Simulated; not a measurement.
## Relaxation: Ba2NiOsO6

The command:

```bash
dft run input.yaml --threads 2 --pin off --max-ram 4096MiB --backend cpu --events-out ev --progress --plain --runs-dir out
```

input.yaml:

```yaml
crystal:
  lattice:
    - [-0.16846, 4.088683, 3.979842]
    - [3.855141, 0.004521, 3.806861]
    - [3.989666, 4.050228, -0.130005]
  atoms:
    - { symbol: Os, position: [0.990987, 0.012878, 0.012837] }
    - { symbol: O, position: [0.718834, 0.246287, 0.301278] }
    - { symbol: O, position: [0.269421, 0.760608, 0.259053] }
    - { symbol: O, position: [0.267308, 0.70905, 0.733431] }
    - { symbol: O, position: [0.728519, 0.242446, 0.751216] }
    - { symbol: O, position: [0.243803, 0.275196, 0.716872] }
    - { symbol: O, position: [0.739417, 0.741379, 0.258298] }
    - { symbol: Ni, position: [0.501716, 0.489789, 0.500515] }
    - { symbol: Ba, position: [0.259912, 0.265113, 0.253876] }
    - { symbol: Ba, position: [0.738446, 0.749922, 0.740924] }
kpoints:
  mp_grid: { grid: [4, 4, 4], shift: [0.0, 0.0, 0.0] }
magnetization:
  spin_polarized: true
scf:
  occupations: { method: fermi_dirac }
  lower_state_search: "off"
hamiltonian:
  pseudopotentials: { kind: paw }
  xc: pbe
  hubbard:
    projectors: all-electron-ortho-atomic
    sites: [{ species: Ni, l: d, u: 6.08, j: 0.85 }]
basis:
  ecutwfc: 420
  fft_grid_basis: typed
relax:
  max_steps: 80
  cell: { p_target: 0.0 }
output:
  forces: true
  stress: true
  eigenvalues: true
  populations: true
  elf: true
  write_potential: true
  volumetric_format: npy
  dos:
    e_range: [-12, 8]
    de: 0.05
    projected: { site_lists: { Ba: [Ba], Ni: [Ni], O: [O], Os: [Os] } }
  write_density: true
  bader: false
checkpoint:
  read: saved_state
```

Origin of the cell: a cell with some sites substituted, so it need not be a known compound.

The smearing width isn't typed, so it takes its default of 0.1 eV.

The saved state is a converged single point of the same cell, with its larger moments on Os1 up, Ni8 up.

Steps («new basis» is an SCF on plane waves selected anew at the same cell):

```
step  ΔF (meV/atom)  max force component (eV/Å)  P (GPa)  volume (Å³)  SCF iterations   step was
   1            0.0                       6.350     4.23       128.82              10   accepted
   2         -307.6                       3.975     8.95       124.25              14   accepted
   3         -388.4                       3.148    11.32       127.78              15   accepted
   4         -431.4                       0.062     1.51       132.76              12   accepted
   5         -431.7                       0.009     0.09       134.02               8   accepted
   6         -431.6                       0.001     0.00       134.12               9   accepted
   7         -435.3                       0.004     0.39       134.12              13  new basis
   8         -435.4                       0.002     0.02       134.50               6   accepted
   9         -435.5                       0.002     0.02       134.50              11  new basis
  10         -435.5                       0.000     0.00       134.52               6   accepted
  11         -435.6                       0.000     0.00       134.52              10  new basis
```

The starting structure.

Space group P1 (No. 1); the run's cell has a = 5.708 Å, b = 5.418 Å, c = 5.687 Å, α = 61.07°, β = 61.74°, γ = 62.00°. Shortest distances: Ni–O 1.77 Å, O–Os 2.06 Å, O–O 2.46 Å, Ba–O 2.62 Å, Ba–Ni 3.23 Å, Ba–Os 3.34 Å.

The relaxed structure.

Space group Fm-3m (No. 225); the run's cell has a = 5.751 Å, b = 5.751 Å, c = 5.751 Å, α = 60.00°, β = 60.00°, γ = 60.00°. Shortest distances: O–Os 1.94 Å, Ni–O 2.12 Å, O–O 2.75 Å, Ba–O 2.88 Å, Ba–Ni 3.52 Å, Ba–Os 3.52 Å.

```
CELL_PARAMETERS angstrom
-0.00008 4.06696 4.06674
4.06677 0.00000 4.06667
4.06683 4.06694 -0.00006
ATOMIC_POSITIONS crystal
Os 0.99584 0.99927 0.00283
O 0.75681 0.23830 0.24186
O 0.23487 0.76023 0.24186
O 0.23487 0.76023 0.76380
O 0.75681 0.23830 0.76380
O 0.23487 0.23831 0.76380
O 0.75680 0.76023 0.24186
Ni 0.49584 0.49927 0.50283
Ba 0.24584 0.24927 0.25283
Ba 0.74584 0.74927 0.75283
```

- Free energy lowered by: 435.6 meV/atom
- Volume change: 4.43 %
- Final pressure: 0.00 GPa
- Relaxation steps listed: 11
- Gap on the mesh: none (metal)
- Site moments at the end (small spheres, which read low): Os1 +0.8, Ni8 +1.8 μB
- Total moment: 3.96 μB

Caveats: no spin-orbit coupling, though heavy elements are present; the given cell is far from equilibrium, with atoms too close or a volume far off; the k mesh is coarse if the cell is a metal; the magnetic state was chosen at the start cell and may not be the lowest after relaxing.

The run took 480 s of wall time on 2 CPU thread(s) of a shared host, from a saved density.
